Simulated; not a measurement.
Input file for the unnamed code:

Unnamed-code input:
```yaml
crystal:
  lattice:
    - [0.0, 2.59382, 2.59382]
    - [2.59382, 0.0, 2.59382]
    - [2.59382, 2.59382, 0.0]
  atoms:
    - { symbol: Ca, position: [0.0, 0.0, 0.0] }
    - { symbol: O, position: [0.25, 0.25, 0.25] }
kpoints:
  mp_grid: { grid: [8, 8, 8] }
basis: { xc_grid: 2 }
hamiltonian:
  xc: pbe
  pseudopotentials: { paw: { folder: ./paw }, kind: paw }
scf:
  occupations: { method: gaussian, width: 0.05 }
relax:
  f_tol: 0.02
  max_steps: 150
  cell: {}
output: { eigenvalues: true }
```

Output (shortened):

```
Relaxation: its limit of steps is 150 (relax.max_steps)
Pseudopotentials: kind: paw
Pseudopotential: Ca, paw, valence charge 10
Pseudopotential: O, paw, valence charge 6
Functional definition: PBE
Crystal: 2 atoms, lattice volume = 34.902 Å³
Basis set: ecut = 420 eV, 701 PW (Γ), exchange–correlation on 50×50×50 points (8 copies of the dense FFT grid, shifted against one another)
Bands: 12, of which v1, the nominal top of the filled ones, is band 8 counted from 1 (7 counted from 0)
Symmetry: 24 space group operations
Space group: F-43m (ITA 216), of the structure as read, at distance tolerance 3.3e-5 Å
k-points: 29 of 512 (time reversal used)
Initial density: superposition of atomic densities (chi_scale 0.1, normalization cell, long waves kept (reshape's long-wave potential 0.00 eV rms))
Initial wavefunctions: pseudopotential atomic-orbital guess
Eigensolver: davidson
Functional: x = pbe(κ = 0.804, μ = 0.2195149727645171), c = pbe(β = 0.06672455060314922)
all-band conjugate gradients solve this SCF's bands
SCF 1 converged in 7 iterations: F = -2387.359305 eV  dr2 = 6.92e-9
relax step   1: F+E_penalty+E_count = -2387.35930529 eV  Δ(F+E_penalty+E_count) = +0.000e0 eV  max|allowed force component| = 2.498e-16 eV/Å  Δτ_max = 0.0000 Å  P = +2.600 GPa  Ω = 34.902 Å³  (7 SCF iters, dr2 threshold 1.00e-7 eV, accepted)
density extrapolation: transplant  |δρ|_rms = 4.654e-2 e/Å³  SAD shift = 2.048e-2 e/Å³
Crystal: 2 atoms, lattice volume = 35.920 Å³
Basis set: ecut = 420 eV, 725 PW (Γ), exchange–correlation on 50×50×50 points (8 copies of the dense FFT grid, shifted against one another)
Initial density: handed on by an earlier stage of this run
Initial wavefunctions: those handed on with the density
SCF 2 converged in 6 iterations: F = -2387.366730 eV  dr2 = 2.28e-9
relax step   2: F+E_penalty+E_count = -2387.36672962 eV  Δ(F+E_penalty+E_count) = -7.424e-3 eV  max|allowed force component| = 6.939e-17 eV/Å  Δτ_max = 0.0000 Å  P = +0.176 GPa  Ω = 35.920 Å³  energy of the carried Pulay correction = -1.221e-3 eV  (6 SCF …
density extrapolation: transplant  |δρ|_rms = 4.590e-2 e/Å³  SAD shift = 1.498e-3 e/Å³
Crystal: 2 atoms, lattice volume = 35.996 Å³
SCF 3 converged in 4 iterations: F = -2387.366683 eV  dr2 = 3.58e-8
relax step   3: F+E_penalty+E_count = -2387.36668300 eV  Δ(F+E_penalty+E_count) = +4.662e-5 eV  max|allowed force component| = 2.082e-16 eV/Å  Δτ_max = 0.0000 Å  P = +0.006 GPa  Ω = 35.996 Å³  energy of the carried Pulay correction = -1.312e-3 eV  (4 SCF …
Crystal: 2 atoms, lattice volume = 35.996 Å³
Initial wavefunctions: pseudopotential atomic-orbital guess (no wavefunctions were taken with the density)
SCF 4 converged in 6 iterations: F = -2387.368373 eV  dr2 = 2.89e-12
relax step   4: F+E_penalty+E_count = -2387.36837288 eV  Δ(F+E_penalty+E_count) = -1.690e-3 eV  max|allowed force component| = 1.874e-16 eV/Å  Δτ_max = 0.0000 Å  P = +0.094 GPa  Ω = 35.996 Å³  stress off target by 9.45e-2 GPa  SCF on the basis re-selected at …
density extrapolation: transplant  |δρ|_rms = 4.585e-2 e/Å³  SAD shift = 8.330e-4 e/Å³
Crystal: 2 atoms, lattice volume = 36.039 Å³
SCF 5 converged in 4 iterations: F = -2387.368336 eV  dr2 = 1.10e-8
relax step   5: F+E_penalty+E_count = -2387.36833618 eV  Δ(F+E_penalty+E_count) = +3.670e-5 eV  max|allowed force component| = 1.480e-16 eV/Å  Δτ_max = 0.0000 Å  P = +0.003 GPa  Ω = 36.039 Å³  energy of the carried Pulay correction = -4.968e-5 eV  (4 SCF …
Crystal: 2 atoms, lattice volume = 36.039 Å³
SCF 6 converged in 6 iterations: F = -2387.368345 eV  dr2 = 1.98e-11
relax step   6: F+E_penalty+E_count = -2387.36834521 eV  Δ(F+E_penalty+E_count) = -9.026e-6 eV  max|allowed force component| = 1.365e-16 eV/Å  Δτ_max = 0.0000 Å  P = +0.004 GPa  Ω = 36.039 Å³  stress off target by 4.34e-3 GPa  SCF on the basis re-selected at …
SCF converged after 6 iterations
Free energy (F): -2387.368345 eV
Harris-Foulkes:  -2387.368345 eV  (|F-HF|=1.63e-9)
Internal energy: -2387.368345 eV  (E = F + TS)
E sigma→0 (E₀):  -2387.368345 eV
Fermi energy:    6.169071 eV
--- Per-component energies (eV) ---
  E_band       = -143.968083
  E_kinetic    = 424.767293
  E_local      = -1130.848779  (includes V_loc(G=0)·N_el)
  E_nonlocal   = 142.487394
  E_hartree    = 393.498960
  E_xc         = -201.236566
  E_vxc        = -252.377913  (∫ρ·V_xc dr)
  E_paw        = -1027.692283  (= ΣΔE_a)
  E_vpaw       = -114.994738  (= ΣTr[D̂ρ^β])
  E_aug_tail   = 0.000745  (compensation charges beyond the density's cutoff)
  E_ewald      = -988.345108
  E_smearing   =  0.000000  (= −TS)
  E_closure    =  0.000000  (closes the sum)
  Σ components = -2387.368345   (vs F -2387.368345, Δ=0.00e0)
--- Forces (eV/Å), atoms counted from 1 ---
  atom   1  Ca     0.00000000     0.00000000     0.00000000
  atom   2  O      0.00000000     0.00000000     0.00000000
  max |Σ_I F_I| component: 6.48e-17 eV/Å
--- Stress (GPa, compression-positive) ---
        0.004337       0.000000       0.000000
        0.000000       0.004337       0.000000
        0.000000       0.000000       0.004337
  P = ⅓ Tr σ = 0.0043 GPa (0.043 kbar)
  The stress holds the Pulay correction. Without it, at fixed plane waves, as pw.x and ABINIT print it: P = -0.1839 GPa
  The stress includes an estimate of the error left by incomplete SCF convergence (largest component  0.0000 GPa; it does not cover the PAW one-centre terms).
--- Band table (eV; the first three rows and the last of 29) ---
  k-point 0: bands = ["-32.7026", "-13.6436", "-13.6436", "-13.6436", "-10.2224", "3.9396", "3.9396", "3.9396", "7.8064", "12.4355", "12.4355", "14.0162"]
  k-point 1: bands = ["-32.6965", "-13.7534", "-13.6510", "-13.6510", "-10.1144", "3.7677", "3.9813", "3.9813", "8.3452", "12.2691", "12.2691", "13.7925"]
  k-point 2: bands = ["-32.6819", "-13.9924", "-13.6687", "-13.6687", "-9.8853", "3.5516", "4.0749", "4.0749", "9.4598", "12.1018", "12.1018", "13.3445"]
  k-point 28: bands = ["-32.6475", "-14.2880", "-13.8480", "-13.7765", "-9.4228", "3.7098", "3.9830", "4.5298", "9.4724", "10.9316", "12.9887", "13.6453"]
  band table: 12 of 12 bands, residual norms ≤ 1.0e-3 eV
--- Relaxed structure (4 steps of the walk, 4 accepted, 2 SCFs on fresh bases) ---
  F+E_penalty+E_count = -2387.36834521 eV   max|allowed force component| = 1.365e-16 eV/Å   (the final SCF, on the basis selected at the relaxed cell)
to start a new deck from the relaxed geometry:
  cell:  # Å, volume = 36.0385 Å³
    - [0.0, 2.621676370390288, 2.621676370390288]
    - [2.621676370390288, 0.0, 2.621676370390288]
    - [2.621676370390288, 2.621676370390288, 0.0]
  atoms:
    - { symbol: Ca, position: [0.0, 0.0, 0.0] }
    - { symbol: O, position: [0.25, 0.25, 0.25] }
```

Cost: roughly 10 core-seconds on shared cores.

The start of the workflow was typed in or built on a structure type; neither database checked (COD, Materials Project) lists it. It is not the phase usual at ambient conditions (space group No. 225). The cell was relaxed with PBE under the symmetry of its start; whether a distortion lowers the energy is not shown.

Potentials: the earlier of the program's two PAW sets.

The unnamed code is a plane-wave DFT program.
